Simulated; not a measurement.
## Te2Pd3: balancing the decomposition

Theory: DFT PBE, scalar-relativistic, plane waves, PAW. All cells share a 420 eV cutoff and Γ-centred k meshes spaced at most about 0.3 Å⁻¹ (about 0.25 or finer for metals, 2π included). No spin polarisation.

Formation energies are uncorrected and refer to the elements' standard structures at the same level.

These are static total energies at zero pressure. These runs have no spin–orbit coupling, which can matter for Te. The reference form of Te is held partly by dispersion forces, which this level lacks.

A trial structure of Te2Pd3 (reached from: P2Rh3 type (P-4m2); relaxed: space group P-4m2 (No. 115), a = 3.983 Å, c = 6.627 Å) has a formation energy of -0.265 eV/atom. At its composition the lowest mixture among the elements and 7 reference phases computed alike (others may be missing) consists of these:

```csv
phase,source,ΔE_f (eV/atom)
TePd (P6_3/mmc),Materials Project,-0.350
Te4Pd9 (P2_1/c),Materials Project,-0.308
```

Problem. Write the balanced decomposition and find its energy per atom, per formula unit and per mole of formula units.

Solution. Balancing Te and Pd gives 5 Te2Pd3 → 6 TePd + Te4Pd9. The left side holds 25 atoms, and the products take 12/25 (TePd) and 13/25 (Te4Pd9) of them. The mixture therefore lies at 12/25 × (-0.350) + 13/25 × (-0.308) = -0.328 eV/atom. The reaction energy is -0.328 − (-0.265) = -0.063 eV/atom. Times 5 atoms that is -0.315 eV per Te2Pd3, and times 96.485 it is -30 kJ per mole of Te2Pd3. Decomposition is downhill, so the trial structure is unstable against this mixture.
